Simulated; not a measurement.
## CoGe2: computed property card

CoGe2:
```cif
data_Co2Ge4
_chemical_formula_sum 'Ge4 Co2'
_space_group_name_H-M_alt 'P 1'
_space_group_IT_number 1
_cell_length_a 6.20432
_cell_length_b 5.28520
_cell_length_c 4.57535
_cell_angle_alpha 77.614
_cell_angle_beta 56.308
_cell_angle_gamma 46.078
loop_
_space_group_symop_operation_xyz
  'x, y, z'
loop_
_atom_site_label
_atom_site_type_symbol
_atom_site_fract_x
_atom_site_fract_y
_atom_site_fract_z
_atom_site_occupancy
Ge1 Ge 0.67006 0.32994 0.67006 1
Ge2 Ge 0.32994 0.67006 0.32994 1
Ge3 Ge 0.57994 0.92006 0.57994 1
Ge4 Ge 0.92006 0.57994 0.92006 1
Co1 Co 0.00000 0.00000 0.00000 1
Co2 Co 0.25000 0.25000 0.25000 1
```

Space group Fddd (No. 70); conventional cell a = 4.555 Å, b = 7.937 Å, c = 9.539 Å, α = 90.00°, β = 90.00°, γ = 90.00°.

Method: DFT-PBE with PAW potentials. Geometry: relaxed at this level of theory. Other levels are named where they apply.

Cell and energy:

```json
{
  "volume_per_atom": "14.37 Å³",
  "density": "7.87 g/cm³",
  "Formation energy from the elements (no fitted shifts)": "0.22 eV/atom"
}
```

Electronic structure:

```json
{
  "electronic_character": "metallic (no gap)",
  "Density of states at the Fermi level": "0.72 states/eV per atom (mean over ±0.08 eV)"
}
```

Magnetism:

```json
{
 "magnetic_order": "non-magnetic (starting moments vanished)"
}
```

Mechanics:

```json
{
  "Bulk modulus (Birch–Murnaghan fit)": "1140 kbar",
  "Pressure derivative B′": "4.9"
}
```

The cell is a constructed one: a structure type filled with these elements; neither database checked (COD, Materials Project) lists it. Its standing as an ambient phase is unchecked. The cell was relaxed with PBE under the symmetry of its start; its stability against distortions is not shown here. The workflow began spin-polarised and lost its moments. The references are the lowest solids computed at this level, not always the standard phases. Scalar-relativistic: spin–orbit coupling is off unless named, which matters more the heavier the elements.

Potentials: the later of the program's two PAW sets.
